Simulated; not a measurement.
With PBE in a plane-wave PAW code, HfO2 in the fluorite structure (Fm-3m) relaxes to a = 5.098 Å. Hf has 8 nearest neighbours from 2.21 Å (cubic); O has 4 nearest neighbours from 2.21 Å (tetrahedral). Against the elements it lies at -3.35 eV/atom, with no fitted shifts.

The Kohn–Sham gap is 3.75 eV (direct). The valence maximum lies at X and the conduction minimum at X (3 equivalent valleys). Gap from PBE with spin–orbit coupling: 3.75 eV. Electrons at the band edge weigh 0.74, 0.74, 1.2 mₑ (principal values). The hole mass is 0.29, 3.1, 3.1 mₑ (principal values).

The bulk modulus is 246 GPa.

This is a known high-temperature phase of the composition, computed here at zero pressure and temperature. Symmetry was held in the PBE relaxation; its stability against distortions is not shown here. No spin polarisation was allowed. The references are the lowest solids computed at this level, not always the standard phases (solids in place of the gases). Scalar-relativistic: spin–orbit coupling is off unless named, which matters more the heavier the elements.

Potentials: the earlier of the program's two PAW sets.
